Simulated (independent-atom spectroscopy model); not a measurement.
# Ag₂PdO₂: ion backscattering

Material: Ag₂PdO₂, density 8.673 g/cm³ (from a cell in the Crystallography Open Database). Simulated ion backscattering from a thin film (Rutherford cross sections with L'Ecuyer screening, mean atomic weights, no energy loss or resonances); ideal resolution, and atoms about as light as the ion give no peak.

Conditions: 2 MeV ⁴He ions, scattering angle 170°.

```
energy (keV)  assignment  relative intensity  kinematic factor  cross section (b/sr)
         725           O                 2.6            0.3625                0.0741
        1722          Pd                47.9            0.8612                  2.75
        1726          Ag               100.0            0.8630                  2.87
```
